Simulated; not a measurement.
Cu3Sn (space group P6_3/mmc): energy against volume

Cu$_{3}$Sn (space group P6_3/mmc)

```cif
data_Cu6Sn2
_chemical_formula_sum 'Cu6 Sn2'
_space_group_name_H-M_alt 'P63/mmc'
_space_group_IT_number 194
_space_group_name_Hall '-P 6c 2c'
_cell_length_a 5.50961
_cell_length_b 5.50961
_cell_length_c 4.27504
_cell_angle_alpha 90.000
_cell_angle_beta 90.000
_cell_angle_gamma 120.000
loop_
_atom_site_label
_atom_site_type_symbol
_atom_site_symmetry_multiplicity
_atom_site_Wyckoff_symbol
_atom_site_fract_x
_atom_site_fract_y
_atom_site_fract_z
_atom_site_occupancy
Cu1 Cu 6 h 0.31081 0.15541 0.25000 1
Sn1 Sn 2 c 0.33333 0.66667 0.25000 1
```

E(V) scan at fixed shape, V₀ the volume above. The atoms relax within the cell's symmetry.

All values below come from r2SCAN (plane waves to 500 eV, PAW, scalar-relativistic). k mesh 10×10×11 (Γ-centred), Fermi-Dirac smearing 0.05 eV. Energies are smeared free energies. Compression counts positive. With the shape held, the modulus is that of even scaling; a crystal free to change shape is softer. Cu3Sn is run without spin polarisation. Cu3Sn was relaxed with its symmetry unable to fall. This structure of Cu3Sn comes from the Materials Project and wasn't matched to a measured cell, so whether it has been observed is unchecked. ΔE is measured from the relaxed starting cell.

```csv
V (Å³/cell),ΔE (meV/atom),P (GPa)
101.15,68,17.3
103.02,45,13.6
104.89,28,10.3
106.77,15,7.3
108.64,7,4.6
110.51,2,2.2
112.39,0,0.0
114.26,1,-2.0
116.13,6,-3.7
118.01,12,-5.3
119.88,21,-6.7
121.75,32,-8.0
123.62,44,-9.1
```

Key numbers:

Pressure at the smallest volume: 17.3 GPa
Energy cost of the largest compression: 68 meV/atom
Energy cost of the largest expansion: 44 meV/atom
Bulk modulus at fixed cell shape B₀ (third-order Birch-Murnaghan fit): 124 GPa
Pressure derivative B₀′ (fit): 5.3
Equilibrium volume of the fit: 14.05 Å³/atom
Pressure for 5 % compression (fit): 7.3 GPa

(Under strain, the slope of the energy per volume gives the stress and its curvature an elastic modulus.)
